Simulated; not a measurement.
Input:

Mg2SeS:
```cif
data_Mg2SSe
_chemical_formula_sum 'Mg2 Se1 S1'
_space_group_name_H-M_alt 'P 1'
_space_group_IT_number 1
_cell_length_a 4.05562
_cell_length_b 4.05562
_cell_length_c 5.72219
_cell_angle_alpha 90.000
_cell_angle_beta 90.000
_cell_angle_gamma 90.000
loop_
_space_group_symop_operation_xyz
  'x, y, z'
loop_
_atom_site_label
_atom_site_type_symbol
_atom_site_fract_x
_atom_site_fract_y
_atom_site_fract_z
_atom_site_occupancy
Mg1 Mg 0.50000 0.00000 0.73704 1
Mg2 Mg 0.00000 0.50000 0.26296 1
Se1 Se 0.50000 0.50000 0.00000 1
S1 S 0.00000 0.00000 0.50000 1
```

This is the LDA-relaxed structure.

Question: All from LDA in a plane-wave PAW code, unless another level is named. Predict the Born charges (a third of the trace).

Answer: Mg +1.88, Se -1.79, S -1.96 e.

Question: Next, the largest static χ(2) component?

Answer: 6.5 pm/V.

Question: Next, the electronic dielectric constant ε∞ (DFPT)?

Answer: 4.50 (xx = yy), 4.51 (zz).

Question: Next, the static dielectric constant ε0 (ions relaxed, cell fixed)?

Answer: 6.90 (xx = yy), 6.95 (zz).

Space group P-4m2. The first step of the workflow began from a Materials Project structure, measured or hypothetical; the Crystallography Open Database copy checked does not list it. Its standing as an ambient phase is unchecked. Symmetry was held in the LDA relaxation; phonons on a q-mesh show no instability. Scalar-relativistic: spin–orbit coupling is off unless named, which matters more the heavier the elements.

Potentials: the later of the program's two PAW sets.
